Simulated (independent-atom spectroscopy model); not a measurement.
Ion backscattering of BaAlGe

Material: BaAlGe, density 4.587 g/cm³ (from a DFT-relaxed cell). Calculated for a thin film: kinematic factor at the mean atomic weight, Rutherford cross section in the laboratory frame with L'Ecuyer screening, area = atoms × cross section. Energy loss, isotope splitting and nuclear resonances are left out, resolution is ideal, and atoms about as light as the ion give no peak.

Conditions: 1 MeV ⁴He ions, scattering angle 170°.

```
energy (keV)  assignment  relative intensity  kinematic factor  cross section (b/sr)
         553          Al                 5.3            0.5525                 0.848
         803          Ge                32.9            0.8033                  5.30
         891          Ba               100.0            0.8907                  16.1
```

Q: How do the shares of the listed intensity compare with the atomic fractions?

A: Ba: 72.4 % of the intensity, 33.3 % of the atoms; Ge: 23.8 % of the intensity, 33.3 % of the atoms; Al: 3.8 % of the intensity, 33.3 % of the atoms. The Rutherford cross section grows roughly as Z².
